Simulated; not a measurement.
Polymorphs of C, each relaxed with plane-wave PAW PBEsol:

A: C2/c, a = 4.6109 Å, b = 9.1482 Å, c = 3.5976 Å, α = 90.00°, β = 115.58°, γ = 90.00°

B: R-3m, a = b = 2.5031 Å, c = 18.6375 Å, α = β = 90.00°, γ = 120.00°

C: P6_3/mmc, a = b = 2.508 Å, c = 12.368 Å, α = β = 90.00°, γ = 120.00°

D: diamond (Fd-3m), a = b = c = 3.5536 Å, α = β = γ = 90.00°

E: Ibam, a = 2.646 Å, b = 5.522 Å, c = 4.645 Å, α = β = γ = 90.00°

F: I4_1/amd, a = b = 2.524 Å, c = 8.625 Å, α = β = γ = 90.00°

Problem. Order them by energy per atom at 0 K (lowest first) at the level PBEsol.

Solution. D (+0 meV/atom), C (+5 meV/atom), B (+14 meV/atom), F (+509 meV/atom), E (+943 meV/atom), A (+1560 meV/atom)

Problem. Give each one's gap.

Solution. A 0.17 eV; B 4.39 eV; C 4.33 eV; D 4.03 eV; E 2.71 eV; F no gap.

Built on a structure type that need not be the filed one of that space group: B; F. Typed or built starts, not in the databases checked: A; E. Not the usual ambient phase: A; B; C; E; F. Unstable at this level: A. All cells were relaxed under the symmetry of their starts (and spin orders); stability against distortions was not tested throughout.

Energies hold the estimated change up to a 700 eV cutoff; steps of a few meV lie near the error of the meshes.

Potentials: the earlier of the program's two PAW sets. The files were generated under PBE; for other functionals the program regenerates the frozen cores, and for LDA and PBEsol the local potential too.
